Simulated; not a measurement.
Input:

Input:
```yaml
crystal:
  lattice:
    - [0.0, 2.3585078965, -5.8960909576]
    - [0.0, 2.3585078965, 5.8960909576]
    - [4.2310614382, 0.0, 0.0]
  atoms:
    - { symbol: Sr, position: [0.3609803932, 0.6390196068, 0.5] }
    - { symbol: Sr, position: [0.6410695835, 0.3589304165, 0.0] }
    - { symbol: Ga, position: [0.0614412212, 0.9385587788, 0.5] }
    - { symbol: Si, position: [0.9364988021, 0.0635011979, 0.0] }
kpoints:
  mp_grid: { grid: [9, 9, 10] }
hamiltonian:
  xc: r2scan
  pseudopotentials: { kind: paw }
scf:
  occupations: { method: gaussian, width: 0.05 }
relax:
  f_tol: 0.01
  max_steps: 60
  cell: { stress_tol: 0.008 }
output: { eigenvalues: true }
```

Output (shortened):

```
Pseudopotential: Sr, paw, valence charge 10
Pseudopotential: Ga, paw, valence charge 13
Pseudopotential: Si, paw, valence charge 4
Functional definition: r2SCAN
Crystal: 4 atoms, lattice volume = 117.674 Å³
Basis set: ecut = 500 eV, 3015 PW (Γ), exchange–correlation on 192×192×128 points (64 copies of the dense FFT grid, shifted against one another)
Bands: 23, of which v1, the nominal top of the filled ones, is band 19 counted from 1 (18 counted from 0)
Symmetry: 4 space group operations
Space group: Amm2 (ITA 38), of the structure as read, at distance tolerance 4.9e-5 Å
k-points: 150 of 810 (time reversal used)
SCF iter   1: F=—  HF=-11541.639040 eV  |F-HF|=—  |Δ(HF+E_count)|=         —  Δρ=5.69e-3  dr2=5.39e-2  dr2_τ=1.49e-2  ethr=1.77e-3  ⟨swp⟩=9.4  Hψ=20919  notcnv=0
preconditioner: auto → Kerker (q_TF=auto, 2.250 Å⁻¹)
SCF iter   2: F=—  HF=-11541.738626 eV  |F-HF|=—  |Δ(HF+E_count)|=   9.96e-2  Δρ=3.13e-3  dr2=2.34e-2  dr2_τ=2.44e-4  ethr=1.46e-4  ⟨swp⟩=2.7  Hψ=7877  notcnv=0  defer=53
SCF iter   3: F=—  HF=-11541.736994 eV  |F-HF|=—  |Δ(HF+E_count)|=   1.63e-3  Δρ=2.10e-3  dr2=1.13e-2  dr2_τ=1.43e-4  ethr=6.33e-5  ⟨swp⟩=2.0  Hψ=4097  notcnv=0  defer=53
SCF iter   4: F=—  HF=-11541.735812 eV  |F-HF|=—  |Δ(HF+E_count)|=   1.18e-3  Δρ=5.50e-4  dr2=3.38e-4  dr2_τ=1.09e-5  ethr=3.04e-5  ⟨swp⟩=3.3  Hψ=6162  notcnv=0  defer=53
SCF iter   5: F=—  HF=-11541.735928 eV  |F-HF|=—  |Δ(HF+E_count)|=   1.16e-4  Δρ=1.43e-4  dr2=7.34e-5  dr2_τ=4.76e-6  ethr=9.13e-7  ⟨swp⟩=2.9  Hψ=5603  notcnv=0  defer=53
SCF iter   6: F=—  HF=-11541.735997 eV  |F-HF|=—  |Δ(HF+E_count)|=   6.83e-5  Δρ=4.73e-5  dr2=9.06e-6  dr2_τ=9.83e-8  ethr=1.98e-7  ⟨swp⟩=2.0  Hψ=4031  notcnv=0  defer=53
SCF iter   7: F=—  HF=-11541.735998 eV  |F-HF|=—  |Δ(HF+E_count)|=   1.04e-6  Δρ=1.53e-5  dr2=6.72e-7  dr2_τ=1.60e-8  ethr=2.45e-8  ⟨swp⟩=2.7  Hψ=5399  notcnv=0  defer=53
SCF iter   8: F=-11541.735998 eV  HF=-11541.735998 eV  |F-HF|=1.69e-9  |Δ(HF+E_count)|=   9.35e-8  Δρ=4.51e-6  dr2=3.97e-8  dr2_τ=2.30e-9  ethr=2.70e-10  ⟨swp⟩=7.8  Hψ=21201  notcnv=0
SCF 1 converged in 8 iterations: F = -11541.735998 eV  dr2 = 3.97e-8
relax step   1: F+E_penalty+E_count = -11541.73599768 eV  Δ(F+E_penalty+E_count) = +0.000e0 eV  max|allowed force component| = 3.394e-3 eV/Å  Δτ_max = 0.0000 Å  P = +0.011 GPa  Ω = 117.674 Å³  (8 SCF iters, dr2 threshold 1.00e-7 eV, accepted)
Crystal: 4 atoms, lattice volume = 117.701 Å³
iter 1 solved again at ethr=1.57e-8 eV; its pass at ethr=3.10e-3 eV (dr2=5.81e-6 eV) is discarded
SCF iter   1: F=—  HF=-11541.735977 eV  |F-HF|=—  |Δ(HF+E_count)|=         —  Δρ=4.60e-5  dr2=3.02e-6  dr2_τ=4.73e-5  ethr=1.57e-8  ⟨swp⟩=3.0  Hψ=24693  notcnv=0
preconditioner: auto → Kerker (q_TF=auto, 2.250 Å⁻¹)
SCF iter   2: F=—  HF=-11541.736011 eV  |F-HF|=—  |Δ(HF+E_count)|=   3.38e-5  Δρ=2.82e-5  dr2=1.29e-6  dr2_τ=3.28e-8  ethr=8.16e-9  ⟨swp⟩=2.0  Hψ=6233  notcnv=0
SCF iter   3: F=—  HF=-11541.736011 eV  |F-HF|=—  |Δ(HF+E_count)|=   2.21e-7  Δρ=7.38e-6  dr2=6.10e-8  dr2_τ=1.34e-8  ethr=3.48e-9  ⟨swp⟩=2.0  Hψ=5717  notcnv=0
SCF iter   4: F=—  HF=-11541.736011 eV  |F-HF|=—  |Δ(HF+E_count)|=   1.05e-7  Δρ=4.33e-6  dr2=2.05e-8  dr2_τ=2.76e-9  ethr=1.65e-10  ⟨swp⟩=2.0  Hψ=6109  notcnv=0
SCF iter   5: F=-11541.736011 eV  HF=-11541.736011 eV  |F-HF|=1.49e-10  |Δ(HF+E_count)|=   1.98e-8  Δρ=1.99e-6  dr2=5.75e-9  dr2_τ=2.64e-10  ethr=1.66e-11  ⟨swp⟩=3.3  Hψ=15492  notcnv=0
SCF 2 converged in 5 iterations: F = -11541.736011 eV  dr2 = 5.75e-9
relax step   2: F+E_penalty+E_count = -11541.73601097 eV  Δ(F+E_penalty+E_count) = -1.329e-5 eV  max|allowed force component| = 4.023e-3 eV/Å  Δτ_max = 0.0009 Å  P = -0.001 GPa  Ω = 117.701 Å³  energy of the carried Pulay correction = -3.328e-6 eV  (5 SCF …
Crystal: 4 atoms, lattice volume = 117.701 Å³
iter 1 solved again at ethr=5.31e-7 eV; its pass at ethr=3.10e-3 eV (dr2=1.96e-4 eV) is discarded
SCF iter   1: F=—  HF=-11541.735952 eV  |F-HF|=—  |Δ(HF+E_count)|=         —  Δρ=8.16e-6  dr2=1.35e-8  dr2_τ=3.72e-9  ethr=5.31e-7  ⟨swp⟩=3.5  Hψ=31848  notcnv=0
preconditioner: auto → Kerker (q_TF=auto, 2.250 Å⁻¹)
SCF iter   2: F=—  HF=-11541.736014 eV  |F-HF|=—  |Δ(HF+E_count)|=   6.17e-5  Δρ=4.32e-6  dr2=5.73e-9  dr2_τ=6.79e-9  ethr=3.64e-11  ⟨swp⟩=4.0  Hψ=9427  notcnv=0
SCF iter   3: F=—  HF=-11541.736014 eV  |F-HF|=—  |Δ(HF+E_count)|=   1.02e-7  Δρ=3.05e-6  dr2=3.19e-9  dr2_τ=2.38e-9  ethr=1.55e-11  ⟨swp⟩=2.0  Hψ=4943  notcnv=0
SCF iter   4: F=—  HF=-11541.736014 eV  |F-HF|=—  |Δ(HF+E_count)|=   1.20e-7  Δρ=5.42e-7  dr2=5.20e-10  dr2_τ=3.48e-10  ethr=8.62e-12  ⟨swp⟩=2.0  Hψ=5929  notcnv=0
SCF iter   5: F=—  HF=-11541.736014 eV  |F-HF|=—  |Δ(HF+E_count)|=   4.04e-9  Δρ=7.95e-7  dr2=2.87e-10  dr2_τ=1.79e-10  ethr=1.41e-12  ⟨swp⟩=2.0  Hψ=5155  notcnv=0
SCF iter   6: F=—  HF=-11541.736014 eV  |F-HF|=—  |Δ(HF+E_count)|=   4.18e-9  Δρ=1.53e-7  dr2=1.91e-11  dr2_τ=4.77e-12  ethr=1.00e-12  ⟨swp⟩=2.6  Hψ=6103  notcnv=0
SCF iter   7: F=-11541.736014 eV  HF=-11541.736014 eV  |F-HF|=1.82e-12  |Δ(HF+E_count)|=  1.46e-11  Δρ=2.28e-8  dr2=8.16e-13  dr2_τ=7.14e-14  ethr=1.00e-12  ⟨swp⟩=6.5  Hψ=18504  notcnv=0
SCF 3 converged in 7 iterations: F = -11541.736014 eV  dr2 = 8.16e-13
relax step   3: F+E_penalty+E_count = -11541.73601399 eV  Δ(F+E_penalty+E_count) = -3.024e-6 eV  max|allowed force component| = 4.023e-3 eV/Å  Δτ_max = 0.0000 Å  P = -0.001 GPa  Ω = 117.701 Å³  stress off target by 2.45e-3 GPa  SCF on the basis re-selected at …
basis re-selected at this cell: Δ(F+E_penalty+E_count) = -3.024e-6 eV, ΔP = +0.000 GPa vs the last step
the relaxation is at rest under the 4 symmetry operations that the run kept from its start: a minimum is not shown …
SCF converged after 7 iterations
Free energy (F): -11541.736014 eV
Harris-Foulkes:  -11541.736014 eV  (|F-HF|=1.82e-12)
Internal energy: -11541.734487 eV  (E = F + TS)
E sigma→0 (E₀):  -11541.735250 eV
Entropy (-TS):   -0.001527 eV (-0.382 meV/atom)
Fermi energy:    7.345676 eV
--- Per-component energies (eV) ---
  E_band       = -277.034484
  E_kinetic    = 645.018473
  E_local      = -3685.402497  (includes V_loc(G=0)·N_el)
  E_nonlocal   = 851.142365
  E_hartree    = 1428.072866
  E_xc         = -440.270746
  E_vxc        = -463.226475  (∫ρ·V_xc dr)
  E_paw        = -7951.031199  (= ΣΔE_a)
  E_vpaw       = -504.474365  (= ΣTr[D̂ρ^β])
  E_aug_tail   = -0.000041  (compensation charges beyond the density's cutoff)
  E_vtau       = 23.762330  (kinetic-family band-sum trace: ∫τ·v_τ [+ j·A + Jᵃ·Aᵃ] dr)
  E_ewald      = -2388.242131
  E_core_change = -1.021576  (= ΣΔE_core)
  E_smearing   = -0.001527  (= −TS)
  E_closure    = 0.000000  (closes the sum)
  Σ components = -11541.736014   (vs F -11541.736014, Δ=0.00e0)
  [band-id]    e_kinetic+e_local+e_nonlocal+2·e_hartree+e_vxc+e_vpaw+e_augmentation_tail+e_vtau = -277.034478   (vs E_band -277.034484, Δ=5.80e-6)
--- Forces (eV/Å), atoms counted from 1 ---
  atom   1  Sr     0.00000000     0.00000000    -0.00328299
  atom   2  Sr     0.00000000     0.00000000     0.00287678
  atom   3  Ga     0.00000000     0.00000000     0.00402301
  atom   4  Si     0.00000000     0.00000000    -0.00361579
  max |Σ_I F_I| component: 1.00e-6 eV/Å
--- Stress (GPa, compression-positive) ---
       -0.002233       0.000000       0.000000
        0.000000      -0.002451       0.000000
        0.000000       0.000000       0.001884
  P = ⅓ Tr σ = -0.0009 GPa (-0.009 kbar)
--- Band table (eV; the first three rows and the last of 150) ---
  k-point 0: bands = ["-29.5025", "-29.4309", "-11.0539", "-10.9423", "-10.8883", "-10.8420", "-10.7673", "-10.7584", "-7.3462", "-7.3184", "-7.3181", "-7.2932", "-7.2868", "-1.6202", "2.8508", "5.7922", "6.1315", "6.5322", "7.7094", "9.0976", "9.4267", "10.7320", "10.8247"]
  k-point 1: bands = ["-29.5015", "-29.4307", "-11.0457", "-10.9405", "-10.8996", "-10.8410", "-10.7752", "-10.7727", "-7.3441", "-7.3194", "-7.3177", "-7.2932", "-7.2863", "-1.5309", "2.8429", "5.7963", "5.9577", "6.1481", "8.2987", "9.0816", "9.1095", "10.3943", "10.9974"]
  k-point 2: bands = ["-29.4990", "-29.4301", "-11.0225", "-10.9356", "-10.9284", "-10.8384", "-10.8186", "-10.7894", "-7.3391", "-7.3218", "-7.3163", "-7.2933", "-7.2848", "-1.2676", "2.7023", "5.1080", "6.1116", "6.1991", "8.4953", "8.7772", "8.9412", "9.9232", "10.5014"]
  k-point 149: bands = ["-29.4921", "-29.4288", "-11.0818", "-11.0567", "-10.9233", "-10.8314", "-10.7976", "-10.7922", "-7.3348", "-7.3203", "-7.3111", "-7.2969", "-7.2785", "0.2604", "1.0912", "4.8702", "5.1870", "6.7235", "7.6052", "9.0970", "9.1694", "10.3045", "10.4757"]
--- Relaxed structure (2 steps of the walk, 2 accepted, 1 SCFs on fresh bases) ---
  F+E_penalty+E_count = -11541.73601399 eV   max|allowed force component| = 4.023e-3 eV/Å   (the final SCF, on the basis selected at the relaxed cell)
  cell:  # Å, volume = 117.7014 Å³
    - [0.0, 2.358403434682578, -5.899885694043336]
    - [0.0, 2.358403434682578, 5.899885694043336]
    - [4.229507705477062, 0.0, 0.0]
  atoms:
    - { symbol: Sr, position: [0.36090656905407176, 0.6390934309459282, 0.5] }
    - { symbol: Sr, position: [0.6411236190074106, 0.3588763809925894, 0.0] }
    - { symbol: Ga, position: [0.06143044580137497, 0.938569554198625, 0.5] }
    - { symbol: Si, position: [0.9365293661371427, 0.06347063386285723, 0.0] }
```

Cost: about 6 core-minutes (a rough figure) on shared cores.

The first step of the workflow began from a Materials Project structure, measured or hypothetical; the Crystallography Open Database copy checked does not list it. With Ga and Si taken as one species the cell has the higher symmetry Cmcm, so it may be an ordered model of a mixed-site phase. Its standing as an ambient phase is unchecked. Symmetry was held in the r²SCAN relaxation; whether a distortion lowers the energy is not shown. Scalar-relativistic: spin–orbit coupling is off unless named, which matters more the heavier the elements.

Potentials: the later of the program's two PAW sets.

The program is a plane-wave DFT code.
